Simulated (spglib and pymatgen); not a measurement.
# Mg(AlGe)₂ in P-3m1

```cif
data_Al2Ge2Mg
_chemical_formula_sum 'Mg1 Al2 Ge2'
_space_group_name_H-M_alt 'P-3m1'
_space_group_IT_number 164
_space_group_name_Hall '-P 3 2"'
_cell_length_a 4.09356
_cell_length_b 4.09356
_cell_length_c 6.75412
_cell_angle_alpha 90.000
_cell_angle_beta 90.000
_cell_angle_gamma 120.000
loop_
_atom_site_label
_atom_site_type_symbol
_atom_site_symmetry_multiplicity
_atom_site_Wyckoff_symbol
_atom_site_fract_x
_atom_site_fract_y
_atom_site_fract_z
_atom_site_occupancy
Mg1 Mg 1 a 0.00000 0.00000 0.00000 1
Al1 Al 2 d 0.66667 0.33333 0.36759 1
Ge1 Ge 2 d 0.33333 0.66667 0.24305 1
```

Task: What layers does a cut along (012) meet, and what is the surface unit cell?

Result: Surface mesh 4.094 Å × 9.792 Å, angle 90.0°, area 40.09 Å². The stacking repeats (up to a lateral shift) every 2.445 Å. Layers (atoms within 0.1 Å grouped), per mesh:

```csv
layer,height (Å),atoms,gap to next (Å)
1,0.00,Ge,0.21
2,0.21,Al,0.17
3,0.37,Mg,0.17
4,0.54,Al,0.21
5,0.75,Ge,1.70
```

Structure: Materials Project mp-1232292, relaxed with DFT. (spglib and pymatgen; tolerance 0.01 Å.)
